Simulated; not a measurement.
## Na4NbGaSi3O12: ⁹³Nb NMR of the central transition

Cell: a Materials Project structure (computed, not necessarily an observed phase), taken as it stands.

Space group R3c:H (No. 161); a = 9.0611, c = 22.2014 Å, γ = 120.00°.

| site | Wyckoff | site symmetry | x | y | z |
| --- | --- | --- | --- | --- | --- |
| Na1 | 18b | 1 | 0.3434 | 0.3034 | 0.4187 |
| Na7 | 6a | 3. | 0.0000 | 0.0000 | 0.5047 |
| Nb | 6a | 3. | 0.0000 | 0.0000 | 0.3533 |
| Ga | 6a | 3. | 0.0000 | 0.0000 | 0.6490 |
| Si | 18b | 1 | 0.3378 | 0.9599 | 0.4147 |
| O19 | 18b | 1 | 0.0366 | 0.2062 | 0.6897 |
| O25 | 18b | 1 | 0.9656 | 0.7998 | 0.3078 |
| O31 | 18b | 1 | 0.8366 | 0.0211 | 0.5887 |
| O37 | 18b | 1 | 0.1611 | 0.9726 | 0.4113 |

One atom of each set is listed; the run and its k-mesh use a cell of 42 atoms with edges of 9.06, 9.06, 9.06 Å.

The numbers come from a DFT calculation (PBE, plane waves and PAW, scalar-relativistic, 420 eV cutoff, Γ-centred 3×3×3 k-points, Fermi–Dirac smearing 0.02 eV).

⁹³Nb has I = 9/2 and Q = -320.0 mb (Pyykkö 2018); at 16.4 T its Larmor frequency is ν₀ = 171.4 MHz (from the bare nuclear moment; shielding lowers the observed one by a per cent or two). Only the quadrupole interaction is simulated: positions count from each site's isotropic chemical shift, and J coupling is left out, as are shift anisotropy and dipolar coupling, which fast spinning averages.

Q: Give C_Q, η, the quadrupolar product P_Q = |C_Q|(1 + η²/3)^½, the second-order isotropic shift and the breadth of the pattern (fast magic-angle spinning) for each Nb site.

A: 

| site | first shell | C_Q (MHz) | η | P_Q (MHz) | δ_QIS (ppm) | breadth (kHz) |
| --- | --- | --- | --- | --- | --- | --- |
| Nb | 6 O at 1.96–2.05 Å | -18.0 | 0.00 | 18.0 | -15.4 | 5.64 |

δ_QIS = −(ν_Q²/30ν₀²)[I(I+1) − 3/4](1 + η²/3) × 10⁶ ppm with ν_Q = 3|C_Q|/[2I(2I−1)]; it falls as 1/B₀² in ppm, and the breadth as 1/B₀ in kHz.

An axis of threefold or higher order runs through Nb, so V_zz lies along it and η is zero.

The largest force is 0.5 eV/Å, so the atoms aren't at the calculated equilibrium and relaxing them would move these values. Without spin–orbit coupling (the program notes it for Nb) the gradients can shift by some per cent, and by up to a factor of two, as the program warns.

The run took 2.2 min of wall time (2.2 min of CPU time) and 1.3 GiB at its peak, on 1 thread of Intel Xeon Platinum 8259CL CPU @ 2.50GHz (Skylake/Cascade Lake) (x86_64; 32 cores open to the job, memory cap 2.5 GiB, no GPU), a shared host with a load of 0.7 a core.
